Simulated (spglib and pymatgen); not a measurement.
The cell below is in an arbitrary setting: basis, origin, orientation and order of atoms are not standard.

```xyz
12
Lattice="0.0000 0.0000 4.0414 5.3309 6.4375 0.0000 -5.3309 6.4375 0.0000" Properties=species:S:1:pos:R:3 pbc="T T T"
Ru    -1.4624     7.7365     3.9280
Ru     1.2030     4.5178     1.9073
Ru     3.8685     7.7365     3.9280
Ru     1.2030    10.9552     1.9073
Te    -2.9561     8.5933     1.9073
Te     2.3748     8.5933     1.9073
Te     0.0312     6.8797     1.9073
Te     0.0312     0.4423     1.9073
Te     2.6967     5.3745     3.9280
Te    -0.2906     3.6610     3.9280
Te    -0.2906    10.0985     3.9280
Te    -2.6342     5.3745     3.9280
```

Problem. Reduce this cell to its standard setting and name the space group.

Solution. Orthorhombic, point group mmm, Pearson symbol oP6; the primitive cell holds 6 atoms. Sites, in one of the equivalent choices of origin:

Space group Pnnm (No. 58); a = 5.3309 Å, b = 6.4375 Å, c = 4.0414 Å, α = β = γ = 90.00°

```csv
atom,site,symmetry,x,y,z
Te,4g,..m,0.2198,0.3669,0.0000
Ru,2a,..2/m,0.0000,0.0000,0.0000
```

The structure is the DFT-relaxed one (GGA, GGA+U or r2SCAN) of Materials Project entry mp-267. By spglib and pymatgen, symprec 0.01 Å.
